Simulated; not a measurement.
Here is the system:

CaTiO$_{3}$:
```xyz
5
Lattice="3.8424 0.0000 0.0000 0.0000 3.8424 0.0000 0.0000 0.0000 3.8424" Properties=species:S:1:pos:R:3 pbc="T T T"
Ca     0.0000     0.0000     0.0000
Ti     1.9212     1.9212     1.9212
O      0.0000     1.9212     1.9212
O      1.9212     1.9212     0.0000
O      1.9212     0.0000     1.9212
```

This is the HSE06-relaxed structure.

Q: All from plane-wave PAW HSE06, unless another level is named. Predict the smallest direct gap on the standard path.

A: 3.93 eV.

Q: Give the band gap.

A: 3.42 eV (indirect).

Q: Give the conduction-band minimum.

A: at Γ.

Space group Pm-3m (cubic perovskite). A made-up cell: these elements were put on the sites of a structure type; the Crystallography Open Database files this formula in space group No. 221, but the cells were not matched. Whether it is the stable phase at ambient conditions was not checked. Symmetry was held in the HSE06 relaxation; whether a distortion lowers the energy is not shown. The run is not spin-polarised. The hybrid was solved on a coarse mesh, the path and, where they were found, the r²SCAN edge points; its band edges are the extreme levels among these.

Potentials: the later of the program's two PAW sets.
